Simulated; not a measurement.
Relaxed-ion elastic tensor of MgO (rock salt, Fm-3m) in GPa (Voigt order), the unnamed program at the PBEsol level (PAW); density 3.58 g/cm³, 9.36 Å³ per atom.

```json
[
 {"": "1", "1": "293", "2": "89.9", "3": "89.9", "4": "0.0", "5": "0.0", "6": "0.0"},
 {"": "2", "1": "89.9", "2": "293", "3": "89.9", "4": "0.0", "5": "0.0", "6": "0.0"},
 {"": "3", "1": "89.9", "2": "89.9", "3": "293", "4": "0.0", "5": "0.0", "6": "0.0"},
 {"": "4", "1": "0.0", "2": "0.0", "3": "0.0", "4": "144", "5": "0.0", "6": "0.0"},
 {"": "5", "1": "0.0", "2": "0.0", "3": "0.0", "4": "0.0", "5": "144", "6": "0.0"},
 {"": "6", "1": "0.0", "2": "0.0", "3": "0.0", "4": "0.0", "5": "0.0", "6": "144"}
]
```

### Question
Is the crystal mechanically stable?

### Answer
Yes: the smallest eigenvalue of C is 144 GPa.

### Question
Work out the Voigt, Reuss and Hill averages.

### Answer
K_V = 158, K_R = 158, K_H = 158; G_V = 127, G_R = 124, G_H = 125 GPa.

### Question
Give Young's modulus, Poisson's ratio, Pugh's ratio and the universal anisotropy index.

### Answer
E = 9KG/(3K + G) = 297 GPa; ν = 0.19; K/G = 1.26 (brittle by the Pugh limit of 1.75); A_U = 5G_V/G_R + K_V/K_R − 6 = 0.15.

### Question
Estimate the sound speeds and the Debye temperature.

### Answer
v_l = √((K + 4G/3)/ρ) = 9530 m/s, v_t = √(G/ρ) = 5920 m/s, mean 6530 m/s; Θ = (h/k)(3n/4πV)^(1/3) v_m = 922 K.

### Question
Give the Zener ratio and Young's modulus along [100], [110] and [111].

### Answer
A = 2C44/(C11 − C12) = 1.42; 1/E = S11 − 2(S11 − S12 − S44/2)Γ with Γ = 0, 1/4, 1/3 gives 251, 307, 332 GPa.

### Question
Solve the Christoffel equation for the three sound speeds along [100], [110], [111].

### Answer
Eigenvalues of C_ijkl n_j n_l equal ρv². In km/s, slowest first: [100] 6.36, 6.36, 9.05; [110] 5.33, 6.36, 9.69; [111] 5.69, 5.69, 9.90.

The cell was relaxed with PBEsol under the symmetry of its start; phonons on a q-mesh show no instability. The volume moved by -16 % from the start of the relaxation.

Potentials: the earlier of the program's two PAW sets. The files were generated under PBE; for other functionals the program regenerates the frozen cores, and for LDA and PBEsol the local potential too.
